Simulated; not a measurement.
AgI:
```
AgI
1.0
    0.00000     3.28826     3.28826
    3.28826     0.00000     3.28826
    3.28826     3.28826     0.00000
Ag I
1 1
Direct
  0.75000   0.75000   0.75000
  0.00000   0.00000   0.00000
```

Relaxed with r²SCAN.

Task: Give the Bader charges and basin volumes of the independent atoms, DFT-r²SCAN with PAW potentials.

Result: 

| atom | Bader charge (e) | Bader volume (Å³) |
|---|---|---|
| Ag1 | +0.35 | 25.9 |
| I2 | -0.35 | 44.9 |

Space group F-43m (zinc blende). Symmetry was held in the r²SCAN relaxation. The run is not spin-polarised. Spin–orbit coupling is left out wherever it is not named.

Potentials: the later of the program's two PAW sets.
